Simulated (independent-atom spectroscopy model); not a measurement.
**Neutron scattering length density of BPd₆**

Material: BPd₆, density 10.947 g/cm³ (from a DFT-relaxed cell). Computed from tabulated neutron scattering lengths and cross sections; absorption goes as the wavelength, and magnetic scattering is left out.

Wavelength 10 Å.

```
Scattering length density                                : 4.14 × 10⁻⁶ Å⁻²
Absorption coefficient                                   : 45.7 cm⁻¹
Incoherent coefficient                                   : 0.0229 cm⁻¹
N × coherent cross section (no crystal structure)        : 0.303 cm⁻¹
1/e length, absorption and incoherent                    : 0.219 mm
X-ray scattering length density at Cu Kα (rₑNΣf₁, Henke) : 80.7 × 10⁻⁶ Å⁻²
```
